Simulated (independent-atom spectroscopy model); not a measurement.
# Electron backscattering and penetration of EuCo₂As₂

Material: EuCo₂As₂, density 7.843 g/cm³ (from a cell in the Crystallography Open Database). Simulated by single-scattering Monte Carlo in a thick homogeneous target (6000 tracks per energy, so values carry statistical noise): Dirac partial-wave elastic cross sections of free atoms and continuous slowing down by the Joy-Luo formula, without straggling or secondary electrons. Tracks are followed down to 3 % of the beam energy or 100 eV, whichever is larger.

Input settings:

```yaml
task: "sem"
elements: ["Eu", "Co", "As"]
counts: [1, 2, 2]
density: 7.843   # g/cm^3
beam_energy: [3, 7, 10]   # keV
tilt: 45   # deg
```

Beam tilt 45° from the normal.

```
beam (keV)  backscatter coefficient  mean exit energy / beam energy  depth holding 99 % of tracks (nm)  median deposition depth (nm)  radius holding 90 % of exits (nm)
         3                     0.43                            0.72                                 59                            16                                 34
         7                     0.45                            0.75                                210                            57                                120
        10                     0.46                            0.75                                380                           100                                220
```

Run: 0.70 s of CPU time on 1 thread of Intel(R) Xeon(R) Processor @ 2.60GHz (shared host), peak memory 0.87 GiB.
